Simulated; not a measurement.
Data:

CeO$_{2}$:
```cif
data_Ce4O8
_chemical_formula_sum 'Ce4 O8'
_space_group_name_H-M_alt 'Fm-3m'
_space_group_IT_number 225
_space_group_name_Hall '-F 4 2 3'
_cell_length_a 5.35866
_cell_length_b 5.35866
_cell_length_c 5.35866
_cell_angle_alpha 90.000
_cell_angle_beta 90.000
_cell_angle_gamma 90.000
loop_
_atom_site_label
_atom_site_type_symbol
_atom_site_symmetry_multiplicity
_atom_site_Wyckoff_symbol
_atom_site_fract_x
_atom_site_fract_y
_atom_site_fract_z
_atom_site_occupancy
Ce1 Ce 4 a 0.00000 0.00000 0.00000 1
O1 O 8 c 0.25000 0.25000 0.25000 1
```
(The calculation used a cell of 3 atoms; values per cell refer to that cell.)

This is the LDA-relaxed structure.

All from the unnamed program at the LDA level (PAW), unless another level is named. Give the band gap.

2.02 eV (indirect).

What about the hole effective mass?

1.1, 1.2, 1.9 mₑ (principal values).

Predict the formation energy from the elements (no fitted shifts).

-3.58 eV/atom.

And the smallest direct gap on the standard path?

2.12 eV.

What about the conduction-band minimum?

at L (4 equivalent valleys).

The cell was relaxed with LDA under the symmetry of its start; phonons on a q-mesh show no instability. The run is not spin-polarised. The 4f shell is in the valence. No Hubbard U is applied. The references are the lowest solids computed at this level, not always the standard phases (solids in place of the gases). Scalar-relativistic: spin–orbit coupling is off unless named, which matters more the heavier the elements.

Potentials: the later of the program's two PAW sets.
